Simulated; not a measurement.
Na2Se (anti-fluorite) is sheared across one {100} plane: the third cell vector gains the shift, so faults repeat every 10.2 Å. The cut lies between planes 1.69 Å apart; the cell height is held.

```xyz
9
Lattice="4.7886 0.0000 0.0000 0.0000 4.7886 0.0000 2.3943 2.3943 10.1581" Properties=species:S:1:pos:R:3 pbc="T T T"
Na     4.5891     2.1948     0.8465
Na     2.1948     4.5891     4.2326
Na     4.5891     2.1948     7.6186
Na     2.1948     4.5891     0.8465
Na     4.5891     2.1948     4.2326
Na     2.1948     4.5891     7.6186
Se     2.1948     2.1948     9.3116
Se     2.1948     2.1948     2.5395
Se     4.5891     4.5891     5.9256
```

In-plane vectors a = (4.789, 0.000) Å, b = (0.000, 4.789) Å, area 22.93 Å². The shift is s times the vector a + b (length 6.772 Å), so s = 1 restores the start. The shift is rigid: no atom relaxes. γ = [E(shift) − E(0)] / area.

Method: PBEsol (plane waves to 420 eV, PAW, scalar-relativistic). k mesh 6×6×6 (Γ-centred), Fermi-Dirac smearing 0.05 eV. Energies are extrapolated to zero smearing. Compression counts positive. Faults lie only 10.2 Å apart, and holding the cell height and the atoms raises γ above its relaxed value. Na2Se was relaxed with its symmetry unable to fall. γ is measured from zero shift.

Problem. Predict the γ (mJ/m²) and σ normal to the fault (GPa) at s = 0.083, 0.167, 0.500, 0.583, 0.667.

Solution. 
```csv
s,γ (mJ/m²),σ normal to the fault (GPa)
0.083,154,0.6
0.167,527,2.2
0.500,535,2.6
0.583,614,2.8
0.667,790,3.4
```

(The slope of γ gives the shear force per area between the displaced halves; near zero shift its curvature is an elastic stiffness.)
